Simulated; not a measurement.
**The La–W–F system**

Method: DFT PBE, scalar-relativistic, plane waves, PAW. All cells share a 420 eV cutoff and Γ-centred k meshes spaced at most about 0.3 Å⁻¹ (about 0.25 or finer for metals, 2π included). Spin is collinear in cells that carry moments; the others ran without spin or lost their moments.

Formation energies are uncorrected and refer to the elements' standard structures at the same level (F₂ as a molecule).

These are static total energies at zero pressure. No dispersion correction is applied, so the spacing and binding between layers, chains or molecules are poorly described (WF2 P-3m1, WF4 P-1, WF5 P-1, WF6 Pnma). Spin–orbit coupling, which can matter for W, is left out. Kohn–Sham gaps at this level usually fall short of measured ones. In W2F3 P6/mmm, LaF4 Im-3m an odd number of electrons in the primitive cell allows no gap without spin; a larger cell or a magnetic state could open one. A magnetic state wasn't ruled out in cells without spin, among them W3F Pm-3n, W3F2 R-3c, WF Cmcm, W2F3 P6/mmm, WF2 P-3m1 and others. Another magnetic order may lie lower.

Database cells and invented structures were relaxed alike (other known phases may be missing); the table has the lowest at each composition.

| phase | lowest structure | reached from | V (Å³/atom) | ΔE_f (eV/atom) | above hull (eV/atom) | gap on mesh (eV) | sum of site moments (μB/atom) |
| --- | --- | --- | --- | --- | --- | --- | --- |
| LaW6 | Pm-3m (No. 221) | SrB6 type (Pm-3m) | 31.9 | 2.180 | 2.180 | 0.00 | - |
| W3F | Pm-3n (No. 223) | A15 type (Pm-3n) | 15.1 | 0.777 | 1.571 | 0.00 | - |
| W3F2 | R-3c (No. 167) | anti-corundum type (R-3c) | 14.6 | 0.191 | 1.462 | 0.00 | - |
| LaF | P6_3/mmc (No. 194) | BaO type (P6_3/mmc) | 20.2 | -2.379 | 0.380 | 0.00 | - |
| WF | Cmcm (No. 63) | random cell with space group Cmcm | 13.2 | -0.774 | 0.815 | 0.00 | - |
| W2F3 | P6/mmm (No. 191) | A-type sesquioxide type (P-3m1), changed on relaxing | 14.4 | -0.917 | 0.990 | 0.00 | - |
| LaF2 | R-3m (No. 166) | a relaxed cell, shaken at random and relaxed again | 17.2 | -3.538 | 0.141 | 0.20 | - |
| WF2 | P-3m1 (No. 164) | a known structure type | 14.2 | -1.215 | 0.903 | 0.00 | - |
| LaF3 | P-3c1 (No. 165) | a Materials Project cell | 14.1 | -4.139 | 0.000 | 6.09 | - |
| WF3 | P6_3/mmc (No. 194) | anti-Na3As type (P6_3/mmc) | 11.6 | -1.338 | 1.045 | 0.00 | 0.39 |
| LaF4 | Im-3m (No. 229) | SiF4 type (I-43m), changed on relaxing | 17.6 | -3.129 | 0.182 | 0.00 | - |
| WF4 | P-1 (No. 2) | a relaxed cell, shaken at random and relaxed again | 16.8 | -2.342 | 0.200 | 1.35 | - |
| WF5 | P-1 (No. 2) | a cell proposed by chemical analogy | 18.7 | -2.564 | 0.084 | 1.16 | - |
| WF6 | Pnma (No. 62) | a Materials Project cell | 19.6 | -2.724 | 0.000 | 5.17 | - |
| LaW3F | Pm-3m (No. 221) | TiCdO3 type (Pm-3m) | 18.1 | 1.134 | 2.238 | 0.00 | - |

On the hull of the phases computed: LaF3, WF6. The deepest is LaF3 at -4.139 eV/atom.

WF5 in this cell would release 84 meV/atom by parting into 2.8 % W + 97.2 % WF6 (shares of atoms). LaF2 in this cell would release 141 meV/atom by parting into 11.1 % La + 88.9 % LaF3 (shares of atoms). LaF4 in this cell would release 182 meV/atom by parting into 20.0 % F₂ gas + 80.0 % LaF3 (shares of atoms). Some types were kept out of the candidates beforehand, so the set may lack a known form.
